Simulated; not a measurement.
The relaxed structure here is a generated cell of Nb: the first start was made by placing the elements on the sites of a structure type, and the end was not matched to a known phase here, so it may be hypothetical. Known forms of Nb include space group No. 229.

One stationary structure of Nb. Calculation: r2SCAN (plane waves to 500 eV, PAW, scalar-relativistic).

```xyz
2
Lattice="0.0000 2.9259 2.9259 2.9259 0.0000 2.9259 2.9259 2.9259 0.0000" Properties=species:S:1:pos:R:3 pbc="T T T"
Nb     1.4629     1.4629     1.4629
Nb     0.0000     0.0000     0.0000
```

Q: Determine the symmetry and give the standard cell with its independent sites.

A: Space group Fd-3m, origin choice 1 (No. 227); a = b = c = 5.8517 Å, α = β = γ = 90.00°

```json
[
 {"atom": "Nb", "site": "8b", "symmetry": "-43m", "x": "0.5000", "y": "0.5000", "z": "0.5000"}
]
```

This is the diamond type.

Q: Give the shortest distances between elements (the closest pairs, up to four, under 3.6 Å).

A: Nb–Nb 2.53 Å.

```yaml
volume_per_atom: 25.05 Å³
density: 6.16 g/cm³
band_gap: zero (metallic)
Density of states at the Fermi level: about 1.5 states/eV/atom (0.05 eV Fermi–Dirac broadening, 14×14×14 k-mesh)
```

No spin polarisation in the result.

The run could not lose the symmetry of its start: the end is stationary, and may be a saddle point rather than a minimum.

All atoms sit on sites fixed by symmetry, so only the cell could relax.
